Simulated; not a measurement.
NaSbF₆ in space group Fm-3m (No. 225; Na on 4b, Sb on 4a, F on 24e) is relaxed with r²SCAN (plane waves, PAW). What lattice parameters of the conventional cell result?

a = 8.315 Å.

Give the free coordinates with the occupied sites.

In one choice of origin and axes:

| atom | site | symmetry | x | y | z |
|---|---|---|---|---|---|
| Na | 4b | m-3m | 0.5000 | 0.5000 | 0.5000 |
| Sb | 4a | m-3m | 0.0000 | 0.0000 | 0.0000 |
| F | 24e | 4m.m | 0.0000 | 0.0000 | 0.2274 |

Is it a metal or does it have a gap at this level?

A gap of 6.26 eV, direct.

The first step of the workflow began from a Materials Project structure, measured or hypothetical; the Crystallography Open Database files this formula in space group No. 225, but the cells were not matched. Whether it is the stable phase at ambient conditions was not checked. The cell was relaxed with r²SCAN under the symmetry of its start; whether a distortion lowers the energy is not shown. Scalar-relativistic: spin–orbit coupling is off unless named, which matters more the heavier the elements.

Potentials: the later of the program's two PAW sets.
